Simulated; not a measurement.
The relaxed structure here is a generated cell of MoSe2: the first start was made by placing the elements on the sites of a structure type, and the end was not matched to a known phase here, so it may be hypothetical. Known forms of MoSe2 include space group No. 194.

One stationary structure of MoSe$_{2}$. Calculation: PBEsol (plane waves to 420 eV, PAW, scalar-relativistic).

```cif
data_Mo4Se8
_chemical_formula_sum 'Mo4 Se8'
_space_group_name_H-M_alt 'P 1'
_space_group_IT_number 1
_cell_length_a 11.81352
_cell_length_b 3.30170
_cell_length_c 5.78018
_cell_angle_alpha 90.000
_cell_angle_beta 90.000
_cell_angle_gamma 90.000
loop_
_space_group_symop_operation_xyz
  'x, y, z'
loop_
_atom_site_label
_atom_site_type_symbol
_atom_site_fract_x
_atom_site_fract_y
_atom_site_fract_z
_atom_site_occupancy
Mo1 Mo 0.89564 0.25000 0.50414 1
Mo2 Mo 0.39564 0.25000 0.99586 1
Mo3 Mo 0.10436 0.75000 0.49586 1
Mo4 Mo 0.60436 0.75000 0.00414 1
Se1 Se 0.70257 0.25000 0.27126 1
Se2 Se 0.20257 0.25000 0.22874 1
Se3 Se 0.29743 0.75000 0.72874 1
Se4 Se 0.79743 0.75000 0.77126 1
Se5 Se 0.54980 0.25000 0.69995 1
Se6 Se 0.04980 0.25000 0.80005 1
Se7 Se 0.45020 0.75000 0.30005 1
Se8 Se 0.95020 0.75000 0.19995 1
```

### Question
Find the space group and the Wyckoff positions (tolerance 0.01 Å).

### Answer
Space group Pnma (No. 62); a = 11.8135 Å, b = 3.3017 Å, c = 5.7802 Å, α = 90.00°, β = 90.00°, γ = 90.00°

| atom | site | symmetry | x | y | z |
|---|---|---|---|---|---|
| Mo | 4c | .m. | 0.1044 | 0.7500 | 0.4959 |
| Se | 4c | .m. | 0.2026 | 0.2500 | 0.2287 |
| Se | 4c | .m. | 0.0498 | 0.2500 | 0.8000 |

### Question
Give the shortest distances between elements (the closest pairs, up to four, under 3.6 Å).

### Answer
Mo–Se 2.50 Å; Mo–Mo 2.97 Å; Se–Se 3.07 Å.

```yaml
volume_per_atom: 18.79 Å³
band_gap: zero (metallic)
Density of states at the Fermi level: about 0.56 states/eV/atom (0.05 eV Fermi–Dirac broadening, 4×11×7 k-mesh)
```

The calculation was run without spin polarisation, so magnetic order was not tested.

The run could not lose the symmetry of its start, so the end can be a saddle point.
